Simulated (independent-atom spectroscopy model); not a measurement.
# ZrNbP: photoelectron survey

Material: ZrNbP, density 6.97 g/cm³ (from a cell in the Crystallography Open Database). Simulated survey. Each area is atoms × Dirac-Hartree-Slater cross section × dipole angular factor (unpolarised light) × TPP-2M mean free path, with flat transmission and tabulated elemental binding energies, so there are no chemical shifts. The TPP-2M gap parameter is set to 0, which shortens the paths if the solid is an insulator. The tabulated P 2p energy lies about 5 eV above that of elemental phosphorus, near the values of phosphates. At this photon energy non-dipole terms are ignored and TPP-2M is extrapolated. Listed are full shells bound by more than 14 eV, with kinetic energy above 150 eV and area above 1 % of the strongest (a doublet is listed only if both partners pass the cuts on binding and kinetic energy, and then whole if its stronger partner passes 1 %); Auger lines and the 2s levels of N, O and F are left out, and shallow levels are bands in real solids.

Conditions: photon energy 9251.7 eV, 60° between source and analyser.

Peaks as binding energy (eV) (assignment, relative intensity): 27.1 (Zr 4p3/2, 2.3), 28.5 (Zr 4p1/2, 1.3), 30.8 (Nb 4p3/2, 2.7), 32.6 (Nb 4p1/2, 1.5), 50.6 (Zr 4s, 3.5), 56.4 (Nb 4s, 3.8), 178.8 (Zr 3d5/2, 1.9), 181.1 (Zr 3d3/2, 1.3), 189.3 (P 2s, 4.2), 202.3 (Nb 3d5/2, 2.3), 205.0 (Nb 3d3/2, 1.6), 329.8 (Zr 3p3/2, 16.5), 343.5 (Zr 3p1/2, 9.3), 360.6 (Nb 3p3/2, 18.7), 376.1 (Nb 3p1/2, 10.6), 430.3 (Zr 3s, 20.6), 466.6 (Nb 3s, 22.3), 2145.5 (P 1s, 52.0), 2223.0 (Zr 2p3/2, 90.3), 2307.0 (Zr 2p1/2, 50.7), 2371.0 (Nb 2p3/2, 100.0), 2465.0 (Nb 2p1/2, 56.3), 2532.0 (Zr 2s, 94.4), 2698.0 (Nb 2s, 98.8).

**Question.** How do the shares of the listed intensity compare with the atomic fractions?

**Answer.** Nb: 47.8 % of the intensity, 33.3 % of the atoms; Zr: 43.8 % of the intensity, 33.3 % of the atoms; P: 8.4 % of the intensity, 33.3 % of the atoms. Subshell cross sections and mean free paths differ from peak to peak.
